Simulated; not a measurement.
A starting guess for Li₂S:

```yaml
crystal:
  lattice:
    - [0.00000, 2.86150, 2.86150]
    - [2.86150, 0.00000, 2.86150]
    - [2.86150, 2.86150, 0.00000]
  atoms:
    - { symbol: Li, position: [0.25000, 0.25000, 0.25000] }
    - { symbol: Li, position: [0.75000, 0.75000, 0.75000] }
    - { symbol: S, position: [0.00000, 0.00000, 0.00000] }
```

Task: What pressure does plane-wave PAW LDA find here?

Result: -3.3 GPa.

Task: Cell and atoms are relaxed under the start's symmetry. What changes?

Result: The volume shrinks by 7.9 % and the energy changes by -13 meV/atom; space group Fm-3m. Structure at the end of this first relaxation, on a 7×7×7 k-mesh:
```yaml
crystal:
  lattice:
    - [0.00000, 2.78365, 2.78365]
    - [2.78365, 0.00000, 2.78365]
    - [2.78365, 2.78365, 0.00000]
  atoms:
    - { symbol: Li, position: [0.25000, 0.25000, 0.25000] }
    - { symbol: Li, position: [0.75000, 0.75000, 0.75000] }
    - { symbol: S, position: [0.00000, 0.00000, 0.00000] }
```

The LDA relaxation kept the symmetry of its start.

Potentials: the later of the program's two PAW sets.
